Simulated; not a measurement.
AlC$_{2}$N:
```
AlC2N
1.0
    1.46878     0.84800     4.78242
   -1.46878     0.84800     4.78242
    0.00000    -1.69600     4.78242
Al N C
1 1 2
Cartesian
  0.00000   0.00000   0.02312
  0.00000   0.00000  12.46554
  0.00000   0.00000   6.98734
  0.00000   0.00000   5.63120
```

Relaxed with PBEsol. Special points in fractions of this cell's reciprocal vectors: Γ (0.000, 0.000, 0.000); T (0.500, 0.500, 0.500); H2 (0.812, 0.188, 0.500); H0 (0.500, -0.188, 0.188); L (0.500, 0.000, 0.000); S0 (0.344, -0.344, 0.000); S2 (0.656, 0.000, 0.344); F (0.500, 0.000, 0.500).

Task: List the band energies nearest the Fermi level at these points for PBEsol (plane waves, PAW).

Result: In eV from the Fermi level; about four levels below and three above (degenerate sets whole), none deeper than 8.9 eV; points with the same levels are listed once.

| k | below | above |
|---|---|---|
| Γ | -2.89 -0.64 -0.04 -0.04 | 4.05 4.05 5.65 |
| T | -3.76 -3.76 -0.25 -0.25 -0.09 | 4.53 4.53 4.79 |
| H2 | -6.34 -5.36 -3.47 -2.84 | 2.75 3.58 4.32 |
| L | -6.32 -5.52 -4.79 -1.01 | 1.39 4.46 5.36 |
| S0 | -6.46 -5.26 -3.68 -2.83 | 2.73 4.10 4.12 |
| F | -5.63 -4.96 -2.71 -0.45 | 0.46 1.90 4.91 |

Space group R3m. The start of the workflow was typed in or built on a structure type; neither database checked (COD, Materials Project) lists it. Its standing as an ambient phase is unchecked. The cell was relaxed with PBEsol under the symmetry of its start. At this level the phase is dynamically unstable (imaginary phonons). Its formation energy is positive at this level, so the cell may be metastable or incomplete.

Potentials: the earlier of the program's two PAW sets. The files were generated under PBE; for other functionals the program regenerates the frozen cores, and for LDA and PBEsol the local potential too.
